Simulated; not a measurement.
According to PBEsol (plane waves, PAW), CaTiO₃ in the orthorhombic phase (Pnma; Ca on 4c, Ti on 4b, O on 4c, O on 8d) relaxes to a = 5.438 Å, b = 7.592 Å, c = 5.336 Å. Ti has 6 nearest neighbours from 1.95 Å (octahedral). Against the elements it lies at -3.21 eV/atom, with no fitted shifts.

The Kohn–Sham gap is 2.43 eV (direct). The valence maximum lies at Γ and the conduction minimum at Γ. The screened hybrid HSE06 puts the gap at 3.94 eV. The hole mass is 0.38, 0.85, 2.2 mₑ (principal values).

The bulk modulus is 186 GPa. The elastic constants imply a Debye temperature near 764 K. The phonon dispersion is stable (no imaginary branch). Without the LO–TO term the highest mode at Γ lies at 799 cm⁻¹.

The workflow started from a Materials Project entry (that database holds measured and hypothetical structures alike); the Crystallography Open Database files this formula in space group No. 62, but the cells were not matched. Its standing as an ambient phase is unchecked. Symmetry was held in the PBEsol relaxation. The run is not spin-polarised. The references are the lowest solids computed at this level, not always the standard phases (solids in place of the gases).

Potentials: the earlier of the program's two PAW sets. The files were generated under PBE; for other functionals the program regenerates the frozen cores, and for LDA and PBEsol the local potential too.
